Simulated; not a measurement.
Nb2NS2:
```xyz
5
Lattice="3.3063 0.0000 0.0000 -1.6531 2.8633 0.0000 0.0000 0.0000 37.0000" Properties=species:S:1:pos:R:3 pbc="T T F"
S      0.0000     1.9089    15.7561
Nb     1.6531     0.9544    17.3599
N      0.0000     0.0000    18.5000
Nb     0.0000     1.9089    19.6401
S      1.6531     0.9544    21.2439
```
The layer is periodic in x and y and isolated along z.

Relaxed with PBE.

### Question
All from plane-wave PAW PBE, unless another level is named. Give the electronic character.

### Answer
metallic.

### Question
What about the work function?

### Answer
5.44 eV.

### Question
Predict the gap with spin–orbit coupling.

### Answer
none.

Space group P-3m1 (M2XT2 MXene (fcc sites)-type). The layer was typed in or built on a layer type; whether it exists free-standing was not checked. Symmetry was held in the PBE relaxation; its stability against distortions is not shown here. The workflow began spin-polarised and lost its moments. Scalar-relativistic: spin–orbit coupling is off unless named, which matters more the heavier the elements.

Potentials: the later of the program's two PAW sets.
